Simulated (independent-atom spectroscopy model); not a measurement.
## X-ray reflectivity of Pt / InP

Model calculation of the specular X-ray reflectivity by Parratt recursion with Névot-Croce roughness and Henke factors; no beam divergence or background; θ is the grazing angle of incidence, not 2θ. Photon energy 8047.8 eV; layers from the top.

```tsv
layer	density (g/cm³)	thickness (nm)	roughness of its top (nm)
Pt	20.63	13.8	0.73
InP	4.81	substrate	0.17
```

```
θ (°)  log₁₀ R
  0.1    -0.02
 0.15    -0.03
  0.2    -0.03
 0.25    -0.04
  0.3    -0.06
 0.35    -0.07
  0.4    -0.09
 0.45    -0.12
  0.5    -0.16
 0.55    -0.26
  0.6    -0.54
 0.65    -1.32
  0.7    -1.16
 0.75    -1.16
  0.8    -1.58
 0.85    -2.65
  0.9    -2.15
 0.95    -1.83
    1    -1.90
 1.05    -2.30
  1.1    -3.50
 1.15    -3.11
  1.2    -2.53
 1.25    -2.45
  1.3    -2.64
 1.35    -3.17
  1.4    -4.20
 1.45    -3.37
  1.5    -3.03
 1.55    -3.00
  1.6    -3.19
 1.65    -3.62
  1.7    -4.00
 1.75    -3.70
  1.8    -3.48
 1.85    -3.46
  1.9    -3.61
 1.95    -3.87
    2    -4.06
 2.05    -3.98
  2.1    -3.86
 2.15    -3.85
  2.2    -3.94
 2.25    -4.09
  2.3    -4.21
 2.35    -4.21
  2.4    -4.17
 2.45    -4.17
  2.5    -4.22
 2.55    -4.31
```

The reflectivity stays below one half from 0.6° on. Away from its ends the grid shows 7 minima deeper than 0.02 in log₁₀ R, and log₁₀ R is -4.3 at 2.55°.
